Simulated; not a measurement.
Relaxed KNbO3 (cubic perovskite):

```
CELL_PARAMETERS angstrom
      4.02640     0.00000     0.00000
      0.00000     4.02640     0.00000
      0.00000     0.00000     4.02640
ATOMIC_POSITIONS crystal
  K  0.00000 0.00000 0.00000
  Nb 0.50000 0.50000 0.50000
  O  0.00000 0.50000 0.50000
  O  0.50000 0.50000 0.00000
  O  0.50000 0.00000 0.50000
```

In this cell atom 1 (K, nearest neighbour O at 2.847 Å; its periodic images, 4.0 Å or more away, move with it) is moved by s along Cartesian z, unit vector (0.000, 0.000, 1.000); all other atoms and the cell stay fixed.

Calculation: PBE (plane waves to 420 eV, PAW, scalar-relativistic). k mesh 7×7×7 (Γ-centred), Fermi-Dirac smearing 0.05 eV. E stands for the smeared free energy. KNbO3 is run without spin polarisation. KNbO3 was relaxed with its symmetry unable to fall. This is a high-temperature form of KNbO3. ΔE is measured from the undisplaced structure.

| s (Å) | ΔE (meV/cell) |
|---|---|
| -0.570 | withheld |
| -0.456 | 400 |
| -0.342 | 220 |
| -0.228 | 96 |
| -0.114 | 24 |
| 0.000 | 0 |
| 0.114 | 24 |
| 0.228 | 96 |
| 0.342 | 220 |
| 0.456 | 400 |
| 0.570 | withheld |

### Question
Fit an even polynomial form (powers 2, 4) to the given rows and predict ΔE at s = -0.570.

### Answer
Least squares on the 9 given rows: ΔE = (1825)·s² + (476.1)·s⁴, in meV/cell with s in Å; root-mean-square residual 0.1 meV/cell. At -0.570 the fit gives 643 meV/cell; the calculation gives 641 meV/cell, so the extrapolation is off by 2 (+0.3 %). The quadratic term alone would give 593 meV/cell.

(A displaced cell: forces are minus the slopes of the energy, force constants its curvatures, and phonons follow from these.)
